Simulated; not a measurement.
Input:

SiGe in space group P-6m2 (No. 187; Ge on 1a, Si on 1f), a = b = 3.556 Å, c = 3.230 Å, α = β = 90.00°, γ = 120.00°.

This is the PBEsol-relaxed structure.

### Question
All from PBEsol in a plane-wave PAW code, unless another level is named. Predict the electronic character.

### Answer
metallic (no gap).

### Question
Give the formation energy from the elements (no fitted shifts).

### Answer
0.35 eV/atom.

### Question
What about the density of states at the Fermi level?

### Answer
0.43 states/eV per atom (mean over ±0.08 eV).

### Question
Give the gap with spin–orbit coupling.

### Answer
none (metallic).

The cell is a constructed one: a structure type filled with these elements; neither database checked (COD, Materials Project) lists it. Its standing as an ambient phase is unchecked. The cell was relaxed with PBEsol under the symmetry of its start; of distortions, only those at the zone centre were tested. The references are the lowest solids computed at this level, not always the standard phases. Spin–orbit coupling is left out wherever it is not named.

Potentials: the earlier of the program's two PAW sets. The files were generated under PBE; for other functionals the program regenerates the frozen cores, and for LDA and PBEsol the local potential too.
